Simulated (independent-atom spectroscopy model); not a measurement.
Electron backscattering and penetration of KEuW₂O₈

Material: KEuW₂O₈, density 6.65 g/cm³ (from a DFT-relaxed cell). Monte Carlo simulation with 6000 electron tracks, free-atom Dirac elastic cross sections and the Joy-Luo stopping power; no straggling, secondaries or channelling.

Beam tilt 30° from the normal.

| beam (keV) | backscatter coefficient | mean exit energy / beam energy | depth holding 99 % of tracks (nm) | median deposition depth (nm) | radius holding 90 % of exits (nm) |
| --- | --- | --- | --- | --- | --- |
| 2 | 0.37 | 0.69 | 45 | 12 | 22 |
| 20 | 0.42 | 0.75 | 1400 | 390 | 770 |
| 25 | 0.44 | 0.75 | 2000 | 570 | 1100 |

Run: 1.4 s of CPU time on 1 thread of Intel(R) Xeon(R) Processor @ 2.60GHz (shared host), peak memory 0.87 GiB.
